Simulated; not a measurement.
## All-electron card of TcRu

```
CELL_PARAMETERS angstrom
2.72486 0.00000 0.00000
-1.36243 2.35980 0.00000
0.00000 0.00000 4.31289
ATOMIC_POSITIONS crystal
Tc 0.00000 0.00000 0.00000
Ru 0.33333 0.66667 0.50000
```

Atom numbers follow the list: Tc1, Ru2.

Conventional cell: a = 2.725 Å, b = 2.725 Å, c = 4.313 Å, α = 90.00°, β = 90.00°, γ = 120.00°. Tc (atom 1) has 6 Ru at 2.67 Å and 6 Tc at 2.72 Å as nearest neighbours. Ru (atom 2) is surrounded by 6 Tc at 2.67 Å and 6 Ru at 2.72 Å.

Structure from Materials Project entry mp-1217363 (possibly hypothetical), not relaxed further.

Spin polarisation is left out, and whether a magnetic state lies lower isn't shown here.

Theory: DFT, LDA, all-electron LAPW, scalar-relativistic.

The runs use a Γ-centred 14×14×8 k mesh, Fermi–Dirac smearing of 0.03 eV, basis error target 1 meV/atom, no spin polarisation.

```
Density of states at the Fermi level (0.2 eV bin) : 1.76 states/eV per cell
Band gap                                          : none: with an odd electron count and no spin polarisation the bands can't all be full, a metal in this set-up (spin order or a larger cell could open a gap)
Volume per atom                                   : 93.6 bohr³
```

Task: Löwdin charges (with 0.20 e of the cell spilling out of the atomic basis, so their sizes and signs hang on that basis): what does the calculation give?

Result: Tc1 0.19, Ru2 0.02 e.

Task: Pressure at this cell: what does the calculation give?

Result: -11.22 GPa.

Task: Stress xx, yy, zz (compression positive): what does the calculation give?

Result: -11.16, -11.16, -11.35 GPa.

Run time: the run behind this (2 atoms in its input) took 2.7 min on one thread (processor not recorded). The command was `dft run input.yaml --threads 1 --pin off --max-ram 2048MiB --backend cpu --events-out ev --progress --plain --runs-dir out`. The program was a development build.
